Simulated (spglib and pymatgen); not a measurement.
Film: SrCl2, Fm-3m (No. 225), a = b = c = 6.9995 Å, α = β = γ = 90.00°.

Substrate: SrTiO3, Pm-3m (No. 221), a = b = c = 3.9127 Å, α = β = γ = 90.00°; face (001).

### Question
Find a small coincidence cell for low-index faces of SrCl2 on SrTiO3 (001), and its misfit.

### Answer
One answer among several that fit: lattice matching after Zur and McGill, cells up to 250 Å², about 3 % in length and 1 % in angle, strain as put on the film; geometry alone, chemistry at the interface ignored.

```json
[
 {"film face": "(001)", "film meshes": "5", "substrate meshes": "8", "area (Å²)": "122.5", "side 1 (Å)": "11.07", "side 2 (Å)": "11.07", "angle (°)": "90.0", "strain 1 (%)": "-0.0", "strain 2 (%)": "-0.0"},
 {"film face": "(110)", "film meshes": "none", "substrate meshes": "–", "area (Å²)": "–", "side 1 (Å)": "–", "side 2 (Å)": "–", "angle (°)": "–", "strain 1 (%)": "–", "strain 2 (%)": "–"},
 {"film face": "(111)", "film meshes": "none", "substrate meshes": "–", "area (Å²)": "–", "side 1 (Å)": "–", "side 2 (Å)": "–", "angle (°)": "–", "strain 1 (%)": "–", "strain 2 (%)": "–"},
 {"film face": "(211)", "film meshes": "none", "substrate meshes": "–", "area (Å²)": "–", "side 1 (Å)": "–", "side 2 (Å)": "–", "angle (°)": "–", "strain 1 (%)": "–", "strain 2 (%)": "–"}
]
```

SrTiO3: Coordinates from mp-5229 of the Materials Project (computed, not measured).

The structure is the DFT-relaxed one (GGA, GGA+U or r2SCAN) of Materials Project entry mp-23209. By spglib and pymatgen, symprec 0.01 Å.
